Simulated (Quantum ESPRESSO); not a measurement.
Field gradients of CaCl2 from the PAW reconstruction of the field gradient on a scalar-relativistic PBE ground state (a modified build of Quantum ESPRESSO, JTH datasets), 25 Ha, k-mesh 4×4×6 through Γ:

```
CELL_PARAMETERS angstrom
      6.40524     0.00000     0.00000
      0.00000     6.40524     0.00000
      0.00000     0.00000     4.18433
ATOMIC_POSITIONS crystal
  Ca 0.50000 0.50000 0.50000
  Ca 0.00000 0.00000 0.00000
  Cl 0.69680 0.69680 0.00000
  Cl 0.30320 0.30320 0.00000
  Cl 0.80320 0.19680 0.50000
  Cl 0.19680 0.80320 0.50000
```
Geometry: a computed entry of the Materials Project; it was not checked against measured cells. It is CaCl2 in P4₂/mnm; whether this form has been observed was not checked. Stability against distortions was not tested.

Vzz is the sum of three terms, each taken along its main axis: the smooth valence density, the ions (nucleus and frozen core) with the augmentation charges of all other spheres, and the all-electron minus smooth density in the atom's own sphere. The split hangs on the datasets.  Cores are frozen. Against all-electron runs on small test molecules, this scheme's |Vzz| missed by −3 to −9 % on Cl. Ca had no test against all-electron runs. Where η passes 0.9 the sign of Vzz means little.

| site | smooth valence density | ions and other spheres | own sphere | Vzz (a.u.) |
|---|---|---|---|---|
| Cl (atoms 3, 4, 5, 6) | 0.156 | -0.187 | … | … |

Q: Fill in the missing entries.

A: 
- Cl (atoms 3, 4, 5, 6), own sphere: -0.495
- Cl (atoms 3, 4, 5, 6), Vzz (a.u.): -0.526
